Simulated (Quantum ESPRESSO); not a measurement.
```xyz
5
Lattice="4.1764 0.0000 0.0000 0.0000 2.9807 3.0670 0.0000 -2.9807 3.0670" Properties=species:S:1:pos:R:3 pbc="T T T"
Zr     2.0882     0.0000     3.1092
Pb     0.0000     0.0000     5.7967
O      2.0882    -1.5831     1.8254
O      2.0882     1.5831     1.8254
O      0.0000     0.0000     3.4345
```
The geometry is a computed Materials Project entry, not a measured one. It is ZrPbO3 in Amm2; whether this form has been observed was not checked. Stability against distortions was not tested. Forces on the atoms reach 0.20 eV/Å at this level. The run has no spin polarisation.

A lattice sum over point charges, one formal value an element (Zr +4, Pb +2, O -2), with no Sternheimer factor, costs far less than a self-consistent run. Taken along the main axis of each site's self-consistent tensor, it gives:

```json
[
 {"site": "Zr (atom 1)", "V along that axis, point charges (a.u.)": "0.002"},
 {"site": "Pb (atom 2)", "V along that axis, point charges (a.u.)": "-0.003"},
 {"site": "O1 (atoms 3, 4)", "V along that axis, point charges (a.u.)": "-0.074"},
 {"site": "O2 (atom 5)", "V along that axis, point charges (a.u.)": "-0.061"}
]
```

Task: How do the values of a PBE PAW density (pw.x of a modified build of Quantum ESPRESSO, JTH datasets) with the all-electron reconstruction of Petrilli and co-workers compare?

Result: 
| site | Vzz, PAW (a.u.) | PAW over point charges |
|---|---|---|
| Zr | 0.234 | – |
| Pb | -2.191 | 630 |
| O1 | 0.192 | -2.6 |
| O2 | 0.226 | -3.7 |
Along that axis the sign differs on O1, O2.  Cores are frozen. Against all-electron runs on small test molecules, this scheme's |Vzz| missed by −2 to +6 % on O. Zr, Pb had no test against all-electron runs. Spin–orbit coupling is left out, a limit on Pb.
